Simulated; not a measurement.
## AlCu and its competing phases

Theory: DFT PBE, scalar-relativistic, plane waves, PAW. Settings: cutoff 420 eV, Γ-centred meshes spaced at most about 0.3 Å⁻¹, and about 0.25 Å⁻¹ or finer for metals (2π included), Gaussian smearing. No spin polarisation.

The zero of energy is the elements' standard structures at the same level; no fitted shifts are applied.

Temperature and zero-point effects are left out.

The competitors are the elements and 6 reference phases of this chemical system (from databases or known types: Al2Cu, Al3Cu, Al3Cu2, Al4Cu9, AlCu, AlCu3), relaxed at the same level; other known phases may be missing.

The candidate was reached from: ordered superstructure of diamond.

```
Al Cu
1.0
     1.35418    0.78184    9.37003
    -1.35418    0.78184    9.37003
     0.00000   -1.56367    9.37003
Al Cu
2 2
Direct
  0.45049 0.45049 0.45049
  0.54951 0.54951 0.54951
  0.95677 0.95677 0.95677
  0.04323 0.04323 0.04323
```

Problem. Where does it stand against these competitors?

Solution. Not the lowest form: another structure of the same formula lies lower. Its formation energy is 0.111 eV/atom. The lowest competing phase at this composition is this:

| phase | space group | source | share of atoms | ΔE_f (eV/atom) |
| --- | --- | --- | --- | --- |
| AlCu | P-1 (No. 2) | Materials Project | 1.0000 | -0.220 |

The candidate lies 0.33 eV/atom above this phase. The candidate matches no cell in the subsets of the Crystallography Open Database and the Materials Project at hand. A phase this far over the hull is unlikely to be made. The Crystallography Open Database lists this formula in another space group (No. 12).
